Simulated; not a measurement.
A scan (energy against volume; even scaling of the relaxed cell, symmetry kept) gave these values. Method: PBEsol (plane waves to 420 eV, PAW, scalar-relativistic).

* **Bulk modulus at fixed cell shape B₀ (third-order Birch-Murnaghan fit)**: 312 GPa
* **Pressure derivative B₀′ (fit)**: 4.6
* **Equilibrium volume of the fit**: 9.34 Å³/atom

### Question
Of these crystals, all scanned alike, which one is it?
A) Be (hcp, Mg type)
B) Rb₂TeBr₆ (space group I4/m)
C) WSi₂ (MoSi2 type, space group I4/mmm)
D) Cr₂N (space group P-31m)

### Answer
D, Cr₂N (space group P-31m). The others have, for the bulk modulus at fixed cell shape: Rb2TeBr6 11.7 GPa, Be 124 GPa, WSi2 233 GPa

All were relaxed with their symmetry unable to fall. Cr2N is run without spin polarisation. Spin-orbit coupling is left out. This structure of Rb2TeBr6 comes from the Materials Project and wasn't matched to a measured cell, so whether it has been observed is unchecked. WSi2 is run without spin polarisation. With the shape held, the modulus is that of even scaling; a crystal free to change shape is softer.

(Under strain, the slope of the energy per volume gives the stress and its curvature an elastic modulus.)
